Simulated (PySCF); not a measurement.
# C2H8ClInO (SMILES COC.[Cl][InH2]): properties at several levels of theory

```
quantity                         value                   level  conditions
--------------------------  ----------  ----------------------  ----------
dipole moment                   3.93 D    PBE/def2-TZVP, PySCF         [1]
dipole moment                   4.11 D  ωB97X/def2-TZVP, PySCF         [1]
highest occupied level        -6.36 eV    PBE/def2-TZVP, PySCF         [1]
highest occupied level       -10.08 eV  ωB97X/def2-TZVP, PySCF         [1]
mean static polarisability  83.6 bohr³    PBE/def2-TZVP, PySCF         [1]
mean static polarisability  78.7 bohr³  ωB97X/def2-TZVP, PySCF         [1]
orbital gap                    5.03 eV    PBE/def2-TZVP, PySCF         [1]
orbital gap                   11.22 eV  ωB97X/def2-TZVP, PySCF         [1]
```

[1] gas phase, geometry PBE-D3(BJ)/def2-SVP.

Read each number with its level of theory.
